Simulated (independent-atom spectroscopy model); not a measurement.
## Li₄Cr₃Ni₃Te₂O₁₆: electron-excited X-ray lines

Material: Li₄Cr₃Ni₃Te₂O₁₆, density 4.95 g/cm³ (from a DFT-relaxed cell). Calculated thin-foil intensities (RBEB ionisation, xraylib yields and rates) for an ideal detector. Only a fixed set of main lines is modelled (Kα, Kβ; from Sc Lℓ, Lη, Lα, Lβ1-4,6,15, Lγ1-3; from Gd Mα and Mβ, which are rough), and Siegbahn partners within 80 eV are merged at their weighted mean. Lines under 0.5 % are left out.

Conditions: 60 keV beam, spectrum up to 20 keV.

Peaks as energy (keV) (assignment, relative intensity): 0.500 (Cr Lℓ, 3.1), 0.510 (Cr Lη, 0.91), 0.525 (O Kα1,2, 100.0), 0.572 (Cr Lα1,2, 19.3), 0.581 (Cr Lβ1, 6.0), 0.652 (Cr Lβ3,4, 1.3), 0.743 (Ni Lℓ, 2.4), 0.760 (Ni Lη, 0.61), 0.851 (Ni Lα1,2, 32.4), 0.868 (Ni Lβ1, 8.9), 0.940 (Ni Lβ3,4, 1.7), 3.335 (Te Lℓ, 0.70), 3.768 (Te Lα1,2, 18.6), 4.029 (Te Lβ1, 8.3), 4.101 (Te Lβ3,4, 3.4), 4.302 (Te Lβ2,15, 2.5), 4.572 (Te Lγ1, 1.1), 4.829 (Te Lγ2,3, 0.70), 5.412 (Cr Kα1,2, 30.1), 5.947 (Cr Kβ1,3, 3.9), 7.472 (Ni Kα1,2, 26.1), 8.265 (Ni Kβ1,3, 3.5).

No peak is listed for Li: its lines are not excited, lie outside the range or fall under the cut.
